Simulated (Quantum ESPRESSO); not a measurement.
F in BaHCl: quadrupolar couplings

Host, cell and atoms relaxed with PBE and no dispersion term (field gradients by the PAW reconstruction of the field gradient on a scalar-relativistic PBE ground state (a modified build of Quantum ESPRESSO, JTH datasets), 30 Ha, k-mesh 5×5×3 through Γ):

```
site             site symmetry  Vzz (10²¹ V/m²)   η_Q       ∣C_Q∣ (MHz)
---------------  -------------  ---------------  ----  ----------------
Ba (atoms 1, 2)            4mm             0.42  0.00      2.50 (¹³⁷Ba)
H (atoms 3, 4)            -4m2        under 0.2     –  under 0.013 (²H)
Cl (atoms 5, 6)            4mm            -0.84  0.00       1.65 (³⁵Cl)
```

Its cell: a = b = 4.4377 Å, c = 7.3089 Å, α = β = γ = 90.00°.

Changed cell (atom 5 is the new one; 30 Ha, k-mesh 5×5×3 through Γ):

```
Ba2ClFH2
1.0
    4.33369     0.00000     0.00000
    0.00000     4.33369     0.00000
    0.00000     0.00000     6.92774
Ba H F Cl
2 2 1 1
Cartesian
  0.00000   2.16684   5.45980
  2.16684   0.00000   1.62648
  2.16684   2.16684   0.00624
  0.00000   0.00000   0.00624
  2.16684   0.00000   4.35774
  0.00000   2.16684   2.39899
```
The cell was made here from a computed Materials Project entry: one of 2 Cl replaced by F, cell and atoms relaxed (PBE without dispersion, pw.x of Quantum ESPRESSO, symmetry kept). The parent is BaHCl in P4/nmm; whether this form has been observed was not checked. The swapped cell is a model, not a known phase. Stability against distortions was not tested.

Quadrupole moments taken as inputs (sizes, barn, from the tables of PySCF and pymatgen): ¹³⁷Ba 0.245, ²H 0.00286, ³⁵Cl 0.0817.

Principal values are ordered |Vxx| ≤ |Vyy| ≤ |Vzz|, η = (Vxx − Vyy)/Vzz, and C_Q = eQVzz/h is given by its size. Cores are frozen. Against all-electron runs on small test molecules, this scheme's |Vzz| missed by −6 to +4 % (−29 % in KF) on F, −3 to −9 % on Cl. Ba had no test against all-electron runs. Spin–orbit coupling is left out, a limit on Ba.

Q: What do the sites of the changed cell show?

A: 
```json
[
 {"site": "Ba1 (atom 1)", "distance to atom 5 (Å)": "3.26", "Vzz (10²¹ V/m²)": "-4.08", "η_Q": "0.00", "∣C_Q∣ (MHz)": "24.2"},
 {"site": "Ba2 (atom 2)", "distance to atom 5 (Å)": "2.73", "Vzz (10²¹ V/m²)": "-4.54", "η_Q": "0.00", "∣C_Q∣ (MHz)": "26.9"},
 {"site": "H (atoms 3, 4)", "distance to atom 5 (Å)": "3.37", "Vzz (10²¹ V/m²)": "under 0.2", "η_Q": "–", "∣C_Q∣ (MHz)": "under 0.013"},
 {"site": "F (atom 5)", "distance to atom 5 (Å)": "–", "Vzz (10²¹ V/m²)": "-0.69", "η_Q": "0.00", "∣C_Q∣ (MHz)": "–"},
 {"site": "Cl (atom 6)", "distance to atom 5 (Å)": "3.64", "Vzz (10²¹ V/m²)": "-1.17", "η_Q": "0.00", "∣C_Q∣ (MHz)": "2.32"}
]
```
The swap repeats in every cell, so this is an ordered compound and not a dilute impurity.
